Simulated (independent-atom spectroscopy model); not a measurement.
**CdPb₃: electron backscattering and penetration**

Material: CdPb₃, density 10.403 g/cm³ (from a DFT-relaxed cell). Monte Carlo simulation with 6000 electron tracks, free-atom Dirac elastic cross sections and the Joy-Luo stopping power; no straggling, secondaries or channelling.

Input settings:

```yaml
task: "sem"
elements: ["Cd", "Pb"]
counts: [1, 3]
density: 10.403   # g/cm^3
beam_energy: [2, 10, 30]   # keV
tilt: 30   # deg
```

Beam tilt 30° from the normal.

| beam (keV) | backscatter coefficient | mean exit energy / beam energy | depth holding 99 % of tracks (nm) | median deposition depth (nm) | radius holding 90 % of exits (nm) |
| --- | --- | --- | --- | --- | --- |
| 2 | 0.46 | 0.73 | 39 | 9.7 | 17 |
| 10 | 0.50 | 0.77 | 330 | 91 | 170 |
| 30 | 0.52 | 0.79 | 1800 | 500 | 940 |

Run: 1.2 s of CPU time on 1 thread of Intel(R) Xeon(R) Processor @ 2.60GHz (shared host), peak memory 0.87 GiB.
